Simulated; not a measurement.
## A decomposition energy, worked out: Cd3TeSe2

Theory: DFT PBE, scalar-relativistic, plane waves, PAW. Settings: cutoff 420 eV, Γ-centred meshes spaced at most about 0.3 Å⁻¹, and about 0.25 Å⁻¹ or finer for metals (2π included), Gaussian smearing. No spin polarisation.

Formation energies are uncorrected and refer to the elements' standard structures at the same level.

All energies are static (0 K, no zero-point motion). These runs have no spin–orbit coupling, which can matter for Te. The reference forms of Se and Te are held partly by dispersion forces, which this level lacks.

A trial structure of Cd3TeSe2 (reached from: ErCo3Ge2 type (P6mm), changed on relaxing; relaxed: space group P6/mmm (No. 191), a = 7.055 Å, c = 3.832 Å) has a formation energy of -0.225 eV/atom. At its composition the lowest mixture among the elements and 9 reference phases computed alike (others may be missing) consists of these:

```csv
phase,source,ΔE_f (eV/atom)
CdSe (F-43m),Materials Project,-0.633
CdTe (F-43m),COD,-0.464
```

Question: Write the balanced decomposition and find its energy per atom, per formula unit and per mole of formula units.

Answer: Balancing Cd, Te and Se gives Cd3TeSe2 → 2 CdSe + CdTe. The left side holds 6 atoms, and the products take 4/6 (CdSe) and 2/6 (CdTe) of them. The mixture therefore lies at 4/6 × (-0.633) + 2/6 × (-0.464) = -0.577 eV/atom. The reaction energy is -0.577 − (-0.225) = -0.352 eV/atom. Times 6 atoms that is -2.112 eV per Cd3TeSe2, and times 96.485 it is -204 kJ per mole of Cd3TeSe2. Decomposition is downhill, so the trial structure is unstable against this mixture.
